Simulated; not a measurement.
BeSe (zinc blende)

```
CELL_PARAMETERS angstrom
      0.00000     2.58091     2.58091
      2.58091     0.00000     2.58091
      2.58091     2.58091     0.00000
ATOMIC_POSITIONS crystal
  Se 0.75000 0.75000 0.75000
  Be 0.00000 0.00000 0.00000
```

The slice is a {111} plane (indices of the conventional cell) through the point (0.750, 0.750, 0.750) (fractional), spanned by u = [100] and v = [-1 2 0] in vectors of this cell: u (3.65 Å) and v (6.32 Å, at 90° to u). It covers one period; positions are fractions (u, v).

Method: r2SCAN (plane waves to 500 eV, PAW, scalar-relativistic). k mesh 11×11×11. Inside the PAW spheres the values are not all-electron values, and peaks at nuclei hang on which shells count as valence. BeSe was relaxed with its symmetry unable to fall.

Sketch the density of the lowest conduction band (whole band as if filled, smooth part) on this plane as a map.


```
v \ u   0.00   0.17   0.33   0.50   0.67   0.83
-----  -----  -----  -----  -----  -----  -----
0.94   0.102  0.083  0.037  0.040  0.037  0.083
0.84   0.046  0.043  0.036  0.037  0.036  0.043
0.75   0.093  0.074  0.043  0.035  0.043  0.074
0.66   0.129  0.086  0.044  0.052  0.044  0.086
0.56   0.088  0.055  0.069  0.105  0.069  0.055
0.47   0.046  0.040  0.092  0.092  0.092  0.040
0.38   0.037  0.035  0.049  0.060  0.049  0.035
0.28   0.036  0.041  0.060  0.069  0.060  0.041
0.19   0.039  0.043  0.089  0.127  0.089  0.043
0.09   0.098  0.056  0.065  0.106  0.065  0.056
0.00   0.083  0.091  0.043  0.056  0.043  0.091
```

Values: density of the lowest conduction band (whole band as if filled, smooth part) in e/Å³.
